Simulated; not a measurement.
A: hypothetical WTe$_{2}$ (rutile type, space group P4_2/mnm), a = 6.5963 Å, b = 6.5963 Å, c = 3.5772 Å, α = 90.00°, β = 90.00°, γ = 90.00°
B: SnO2 (rutile), a = b = 4.769 Å, c = 3.212 Å, α = β = γ = 90.00°
C: HfO₂ (tetragonal-ZrO2 type, space group P4_2/nmc), a = b = 3.567 Å, c = 5.166 Å, α = β = γ = 90.00°

Scan: energy over volume and axial ratio (atoms clamped). One method and one kind of scan serve all of them; meshes and ranges differ. All were relaxed with their symmetry unable to fall. HfO2 is run without spin polarisation. Spin-orbit coupling is left out. This is a high-temperature form of HfO2. WTe2 is run without spin polarisation. WTe2 was placed on the rutile prototype; in this space group it isn't among the measured cells at hand, so it is a hypothetical phase, unless it forms under other conditions; the measured ambient cells at hand have space group No. 31.

Q: Put the candidates in order of modulus against c/a change at fixed volume, (3/4V)·∂²E/∂(ln c/a)² (fitted), highest first, for PBEsol (plane waves to 420 eV, PAW, scalar-relativistic).

A: C (179 GPa), B (107 GPa), A (43 GPa)

(Under strain, the slope of the energy per volume gives the stress and its curvature an elastic modulus.)
